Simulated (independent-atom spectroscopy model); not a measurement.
# Ion backscattering of NdB₄Ir₄

Material: NdB₄Ir₄, density 13.559 g/cm³ (from a DFT-relaxed cell). Simulated ion backscattering from a thin film (Rutherford cross sections with L'Ecuyer screening, mean atomic weights, no energy loss or resonances); ideal resolution, and atoms about as light as the ion give no peak.

Conditions: 3 MeV ⁷Li ions, scattering angle 170°.

```tsv
energy (keV)	assignment	relative intensity	kinematic factor	cross section (b/sr)
139	B	0.15	0.0462	0.0112
2473	Nd	15.2	0.8243	4.66
2595	Ir	100.0	0.8651	7.65
```
